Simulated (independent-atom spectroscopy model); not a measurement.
Calculated thin-foil intensities (RBEB ionisation, xraylib yields and rates) for an ideal detector. Only a fixed set of main lines is modelled (Kα, Kβ; from Sc Lℓ, Lη, Lα, Lβ1-4,6,15, Lγ1-3; from Gd Mα and Mβ, which are rough), and Siegbahn partners within 80 eV are merged at their weighted mean. Lines under 0.5 % are left out. Conditions: 100 keV beam, spectrum up to 20 keV.

**Question.** Every element of the compound shows at least one peak. Which elements are present, and in what ratio?

```
energy (keV)  relative intensity
       0.525               100.0
       1.482                 2.0
       1.542                0.75
       1.694                49.2
       1.752                21.1
       1.823                 2.9
       2.010                41.9
       2.136                 1.9
       5.177                 1.7
       5.843                40.8
       6.438                 2.7
       6.457                17.9
       6.571                 3.9
       6.844                 6.8
       7.484                 3.1
       7.784                 1.6
      13.375                24.8
      14.958                 3.9
```

In this model the signal per atom, relative to the largest, is 0.508 for the peak at 0.525, 1.00 for the peak at 1.694, 0.851 for the peak at 2.010, 0.828 for the peak at 5.843.

**Answer.** RbEuPO₄. Assignments: 0.525 O Kα1,2, 1.482 Rb Lℓ, 1.542 Rb Lη, 1.694 Rb Lα1,2, 1.752 Rb Lβ1, 1.823 Rb Lβ3,4, 2.010 P Kα1,2, 2.136 P Kβ1,3, 5.177 Eu Lℓ, 5.843 Eu Lα1,2, 6.438 Eu Lβ4, 6.457 Eu Lβ1, 6.571 Eu Lβ3, 6.844 Eu Lβ2,15, 7.484 Eu Lγ1, 7.784 Eu Lγ2,3, 13.375 Rb Kα1,2, 14.958 Rb Kβ1,3. Intensity over signal per atom gives O 100.0/0.508 ≈ 200, Rb 49.2/1.00 ≈ 49, P 41.9/0.851 ≈ 49, Eu 40.8/0.828 ≈ 49, in the ratio 4 : 1 : 1 : 1.
